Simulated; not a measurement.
The lowest calculated structure of Ge and denser ones, each relaxed at zero pressure. Method: PBE (plane waves to 420 eV, PAW, scalar-relativistic).

| structure | E − E(first row) (eV/atom) | V (Å³/atom) |
|---|---|---|
| Fd-3m, cF8, diamond type | 0 | 23.91 |
| I4₁/amd, tI4 | 0.23 | 19.30 |
| Pm-3n, cP8 | 0.38 | 19.87 |

Estimate from H = E + PV, with the volumes held at these values, the pressure at which each denser structure becomes favourable. Which of these comes first?

The enthalpies cross at P = ΔE / (−ΔV); 1 eV/Å³ is 160.2 GPa.
- I4₁/amd, tI4: 0.23 / (23.91 − 19.30) × 160.2 ≈ 8.0 GPa
- Pm-3n, cP8: 0.38 / (23.91 − 19.87) × 160.2 ≈ 15 GPa

First among these: I4₁/amd, tI4, near 8.0 GPa. This leaves out the compression of both phases, so the common tangent of the full E(V) curves can lie elsewhere, the more so the higher the pressure; energy differences of these cells are good to about 0.01 eV/atom.

Measured, Ge leaves this structure for the β-tin structure near 10.6 GPa (as listed in arXiv:1906.07825). The I4₁/amd, tI4 row is that β-tin structure, so its estimate of 8.0 GPa can be compared with this pressure.

 2 generated cells of layers, chains or molecules, poorly bound without dispersion, are left out. Each run could gain symmetry but not lose that of its start, so entries can be saddle points. From databases, or of a type measured for this composition: Fd-3m, cF8, diamond type, and I4₁/amd, tI4 (β-tin type); Pm-3n, cP8 is a generated cell that was not matched to a known phase here. Energies are at zero temperature and pressure, without zero-point motion. Each cell has its own k-point mesh; energy differences are given only to the digits this allows. No spin polarisation in the result.
